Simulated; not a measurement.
SrO:
```
SrO
1.0
    0.00000     2.56135     2.56135
    2.56135     0.00000     2.56135
    2.56135     2.56135     0.00000
Sr O
1 1
Direct
  0.50000   0.50000   0.50000
  0.00000   0.00000   0.00000
```

Relaxed with PBEsol.

Question: Give the optical modes at the zone centre with their infrared activity from DFPT, plane-wave PAW PBEsol.

Answer: Transverse frequencies, without the LO–TO term; a row sums one degenerate level.

| ω (cm⁻¹) | degeneracy | IR ((D/Å)²/amu) | activity | symmetry |
|---|---|---|---|---|
| 203 | 3 | 30.88 | IR | T1u |

Question: How high does the top mode go among those that the LO–TO term moves?

Answer: 458 cm⁻¹ for q along x.

Space group Fm-3m (rock salt). Symmetry was held in the PBEsol relaxation; phonons on a q-mesh show no instability.

Potentials: the earlier of the program's two PAW sets. The files were generated under PBE; for other functionals the program regenerates the frozen cores, and for LDA and PBEsol the local potential too.
